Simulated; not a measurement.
Ru:
Space group P6₃/mmc (No. 194); a = b = 2.690 Å, c = 4.251 Å, α = β = 90.00°, γ = 120.00°

```json
[
 {"atom": "Ru", "site": "2c", "symmetry": "-6m2", "x": "0.3333", "y": "0.6667", "z": "0.2500"}
]
```

Relaxed with the unnamed program at the PBEsol level (PAW). Indices refer to the conventional cell of P6_3/mmc, a = b = 2.6905 Å, c = 4.2510 Å, α = β = 90.00°, γ = 120.00°.

**Question.** Simulate the powder diffraction pattern (Cu Kα, λ = 1.54184 Å; lines above 1 %) up to 2θ = 90°.

**Answer.** Simulated powder pattern, Cu Kα, λ = 1.54184 Å (kinematic, ideal powder, no thermal factors, no anomalous dispersion; the 30 strongest lines at most, above 1 %, up to 2θ = 90°):

| 2θ (°) | d (Å) | I/Imax (%) | hkl |
|---|---|---|---|
| 38.64 | 2.330 | 25 | (1 0 -1 0) |
| 42.53 | 2.126 | 25 | (0002) |
| 44.33 | 2.043 | 100 | (1 0 -1 1) |
| 58.80 | 1.570 | 14 | (1 0 -1 2) |
| 69.93 | 1.345 | 16 | (1 1 -2 0) |
| 79.10 | 1.211 | 17 | (1 0 -1 3) |
| 82.86 | 1.165 | 2.6 | (2 0 -2 0) |
| 85.41 | 1.137 | 19 | (1 1 -2 2) |
| 86.65 | 1.124 | 14 | (2 0 -2 1) |

Symmetry was held in the PBEsol relaxation; of distortions, only those at the zone centre were tested. The run is not spin-polarised. Axis ratios of metals converge slowly with the k-mesh, so a and c are less sure than the volume.

Potentials: the earlier of the program's two PAW sets. The files were generated under PBE; for other functionals the program regenerates the frozen cores, and for LDA and PBEsol the local potential too.
